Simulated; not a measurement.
Relaxed-ion elastic tensor of Ca (bcc (W type), Im-3m) in GPa (Voigt order), DFT-PBE+D3(BJ) with PAW potentials; density 1.67 g/cm³, 39.92 Å³ per atom.

```
18.5  17.7  17.7   0.0   0.0   0.0
17.7  18.5  17.7   0.0   0.0   0.0
17.7  17.7  18.5   0.0   0.0   0.0
 0.0   0.0   0.0  15.9   0.0   0.0
 0.0   0.0   0.0   0.0  15.9   0.0
 0.0   0.0   0.0   0.0   0.0  15.9
```

Question: Is the crystal mechanically stable?

Answer: Yes: the smallest eigenvalue of C is 0.8 GPa.

Question: Work out the Voigt and Reuss bounds. Is their mean of use?

Answer: K_V = 17.9, K_R = 17.9; G_V = 9.7, G_R = 0.9 GPa. The bounds lie so far apart that a Hill average or a Debye temperature from it would say little.

This is a known high-temperature phase of the composition, computed here at zero pressure and temperature. The cell was relaxed with PBE+D3(BJ) under the symmetry of its start; its stability against distortions is not shown here. The pairwise dispersion correction was not fitted to metals. As this level gives no gap, shear constants depend on the k-mesh and smearing (Fermi–Dirac, 0.1 eV here).

Potentials: the later of the program's two PAW sets.
